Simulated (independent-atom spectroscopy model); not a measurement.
# X-ray reflectivity of TiSi₂ / SiC

Calculated: specular X-ray reflectivity by Parratt recursion with Névot-Croce roughness and Henke factors; no beam divergence or background; θ is the grazing angle of incidence, not 2θ. Photon energy 10000 eV; layers from the top.

```csv
layer,density (g/cm³),thickness (nm),roughness of its top (nm)
TiSi₂,3.61,4.79,0.69
SiC,3.21,substrate,0.63
```

(θ (°), log₁₀ R): (0.100, -0.01), (0.150, -0.02), (0.200, -0.05), (0.250, -1.03), (0.300, -1.49), (0.350, -1.83), (0.400, -2.12), (0.450, -2.37), (0.500, -2.62), (0.550, -2.86), (0.600, -3.09), (0.650, -3.31), (0.700, -3.53), (0.750, -3.73), (0.800, -3.91), (0.850, -4.06), (0.900, -4.19), (0.950, -4.32), (1.000, -4.43), (1.050, -4.55), (1.100, -4.68), (1.150, -4.82), (1.200, -4.98), (1.250, -5.14), (1.300, -5.32), (1.350, -5.51), (1.400, -5.71), (1.450, -5.90), (1.500, -6.08), (1.550, -6.24), (1.600, -6.38), (1.650, -6.50), (1.700, -6.61), (1.750, -6.73), (1.800, -6.86), (1.850, -7.00), (1.900, -7.16), (1.950, -7.34), (2.000, -7.53), (2.050, -7.75)

The reflectivity stays below one half from 0.25° on. Away from its ends the grid shows no minima deeper than 0.02 in log₁₀ R, and log₁₀ R is -7.7 at 2.05°.
